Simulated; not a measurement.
Input and output of a one-shot G0W0 calculation on an ordered 4-atom cell of Mg2TeS on the rocksalt lattice (P4/mmm) (G0W0@HSE06 with 334 empty bands, a screening cutoff of 140 eV and a 4×4×2 mesh). The cell was relaxed beforehand with r2SCAN.

```yaml
crystal:
  lattice:
    - [3.9881277409, 0.0, 0.0]
    - [0.0, 3.9881277409, 0.0]
    - [0.0, 0.0, 5.5917658235]
  atoms:
    - { symbol: S, position: [0.0, 0.0, 0.0] }
    - { symbol: Mg, position: [0.0, 0.0, 0.5] }
    - { symbol: Te, position: [0.5, 0.5, 0.5] }
    - { symbol: Mg, position: [0.5, 0.5, 0.0] }
kpoints:
  mp_grid: { grid: [4, 4, 2] }
hamiltonian:
  xc: hse06
scf:
  occupations: { method: fixed }
gw:
  n_empty_bands: 334
  ecut_chi: 140
  qp_bands: [v2, c2]
  qp_kpoints: band_edges
  screening: { model: contour_deformation }
```

In the abridged output below, numbers in square brackets stand for lines, or ends of lines, that were taken out.
```
Functional definition: HSE06
Crystal: 4 atoms, lattice volume = 88.938 Å³
Basis set: ecut = 420 eV, 1739 PW (Γ)
Bands: 26, of which v1, the nominal top of the filled ones, is band 21 counted from 1 (20 counted from 0)
Symmetry: 16 space group operations
Space group: P4/mmm (ITA 123)
k-points: 12 of 32
[warm-up without exact exchange]
SCF 1 stopped early in 3 iterations: F = -11733.524446 eV  dr2 = 2.81e-5
[exact exchange on]
Exchange kernel: α = 0.2500, screened, ω = 0.2079 Å⁻¹, Wigner–Seitz truncation, v(0) = 1006.4080 eV·Å³, q-mesh 4×4×2
preconditioner: auto → none  [insulator: Δε(μ)=1.719 eV  ℏωp=15.7 eV]
SCF 2 stopped early in 5 iterations: F = -11739.476325 eV  dr2 = 5.69e-6
hybrid outer 1: dexx = +6.555e-3 eV, tail = 1.07e-4 eV
SCF 3 converged in 2 iterations: F = -11739.476268 eV  dr2 = 9.84e-8
hybrid outer 2: dexx = +2.650e-7 eV, tail = 2.31e-7 eV, Δε = 4.59e-3 eV
Free energy (F): -11739.476268 eV
Fermi energy:    6.494776 eV
--- Per-component energies (eV) ---
  E_band       = -1051.826516
  E_kinetic    = 441.109489
  E_local      = -4620.128090
  E_nonlocal   = -93.665548
  E_hartree    = 2022.646124
  E_xc         = -227.224704
  E_vxc        = -216.779747
  E_exx        = -159.468506
  E_paw        = -5748.923929
  E_vpaw       = -288.716202
  E_ewald      = -3353.477096
  E_core_change = -0.343820
--- Band table (eV; the first three rows and the last of 12) ---
  k-point 0: bands = […, 2.0396, 4.5462, 4.5462, 6.3754, 6.4948, 6.4948, 8.5329, 10.2681]
  k-point 1: bands = […, 3.3409, 4.0626, 5.1481, 5.1481, 5.5901, 5.5901, 10.8072, 11.3235]
  k-point 2: bands = […, 2.5521, 2.9611, 4.3974, 4.9031, 5.6203, 6.4584, 9.7937, 11.7637]
  k-point 11: bands = […, 2.7689, 2.7689, 3.2831, 3.2831, 3.7666, 3.7691, 10.5484, 12.4255]
--- G₀W₀: contour deformation, 7 samples at zero and on the imaginary axis and 1 off it, 32 q-points, 334 empty bands' worth ---
    ik  band        ε_KS         Σx   Σc(E_QP)       V_xc       Z   E_QP_lin       E_QP  E_QP is
     0    20      6.4948   -16.9686     1.4060   -15.1124  0.7925     6.0424     6.0445  root
     0    21      6.4948   -16.9686     1.4060   -15.1124  0.7925     6.0424     6.0445  root
     0    22      8.5329    -6.6365    -3.4717   -10.2459  0.8148     8.6707     8.6705  root
     0    23     10.2681    -8.1790    -4.0165   -12.3443  0.8136    10.4170    10.4168  root
     1    20      5.5901  [1]
     1    21      5.5901   -15.8365     1.3781   -13.9443  0.7972     5.0731     5.0760  root
     1    22     10.8072    -7.2414    -3.9072   -11.2870  0.8064    10.9458    10.9455  root
     1    23     11.3235    -5.9861    -4.0543   -10.1453  0.8047    11.4285    11.4284  root
     2    20      5.6203  [2]
     2    21      6.4584   -16.7870     1.3659   -14.9560  0.7944     5.9910     5.9932  root
     2    22      9.7937    -6.5282    -3.6559   -10.3033  0.8110     9.9130     9.9128  root
     2    23     11.7637    -7.6821    -4.1016   -11.9014  0.8041    11.8815    11.8813  root
     4    20      5.4733   -17.3373     2.0412   -14.9171  0.7705     5.0925     5.0943  root
     4    21      6.2069   -15.9644     1.1966   -14.2488  0.8024     5.6852     5.6879  root
     4    22     11.4158    -6.4339    -3.9449   -10.4823  0.8047    11.5193    11.5192  root
     4    23     11.8987  [3]
     5    20      6.0197   -16.6543     1.4956   -14.6930  0.7900     5.5515     5.5539  root
     5    21      6.2758  [4]
     5    22     10.4303    -5.8460    -3.7354    -9.6449  0.8147    10.4939    10.4939  root
     5    23     11.6551    -6.2607    -3.9794   -10.3355  0.8144    11.7506    11.7504  root
     7    20      5.7668  [5]
     7    21      5.8283   -16.7714     1.6355   -14.6948  0.7848     5.3849     5.3872  root
     7    22     11.6277  [6]
     7    23     11.7194    -6.1309    -4.0375   -10.2551  0.8035    11.8061    11.8061  root
    10    20      4.6365   -16.4127     1.9793   -14.0017  0.7739     4.2021     4.2048  root
    10    21      4.6639  [7]
    10    22      8.2231    -6.9501    -3.3814   -10.4640  0.8144     8.3557     8.3555  root
    10    23      9.1292  [8]
    11    20      3.7666   -15.9398     2.2623   -13.3330  0.7578     3.4198     3.4221  root
    11    21      3.7691   -14.9494     1.7278   -12.7415  0.7817     3.2858     3.2890  root
    11    22     10.5484    -8.5011    -3.6750   -12.3204  0.7979    10.6928    10.6926  root
    11    23     12.4255    -7.1829    -4.1411   -11.4490  0.7987    12.5507    12.5504  root
```

The points are ik 0 = (0, 0, 0) (Γ), ik 1 = (0, 0, -1/2), ik 2 = (0, 1/4, 0), ik 4 = (0, -1/2, 0), ik 5 = (0, -1/2, -1/2), ik 7 = (1/4, 1/4, -1/2), ik 10 = (-1/2, -1/2, 0), ik 11 = (-1/2, -1/2, -1/2); band 21 is the last filled one.

Question: Fill in the blanks. They hold quasiparticle rows.

Answer:
```
[1]
     1    20      5.5901   -15.8365     1.3781   -13.9443  0.7972     5.0731     5.0760  root
[2]
     2    20      5.6203   -16.5835     1.6794   -14.4603  0.7846     5.1742     5.1765  root
[3]
     4    23     11.8987    -4.9208    -4.1099    -9.0906  0.8042    11.9587    11.9587  root
[4]
     5    21      6.2758   -16.0679     1.1914   -14.3536  0.8029     5.7503     5.7530  root
[5]
     7    20      5.7668   -16.7411     1.6495   -14.6572  0.7845     5.3302     5.3324  root
[6]
     7    22     11.6277    -5.4351    -3.9984    -9.5067  0.8079    11.7010    11.7009  root
[7]
    10    21      4.6639   -15.7970     1.6217   -13.6497  0.7911     4.1349     4.1383  root
[8]
    10    23      9.1292    -6.4797    -3.5985   -10.2273  0.8159     9.2785     9.2783  root
```
Only the leading digits can be foreseen; the rest is this run's record.

G0W0 moves the gap on the mesh from 1.73 eV (HSE06) to 2.31 eV (Γ to k = (-1/2, -1/2, 0)). Renormalisation factors Z lie between 0.76 and 0.82. No extrapolation in bands, cutoff or mesh was made for G0W0.

Run as `dft run input.yaml --threads 2 --pin off --max-ram 3686MiB --backend cpu --events-out ev --progress --plain --runs-dir out`. It took 5.5 min on 2 threads of Arm Neoverse V1, on a shared host, load about 0.5 per core; peak host memory 1.4 GiB.

No spin polarisation and no zero-point or thermal motion; the cell was built from a prototype and may be hypothetical.

Spin-orbit coupling is left out, which matters wherever the heavy atoms make up the band edges.
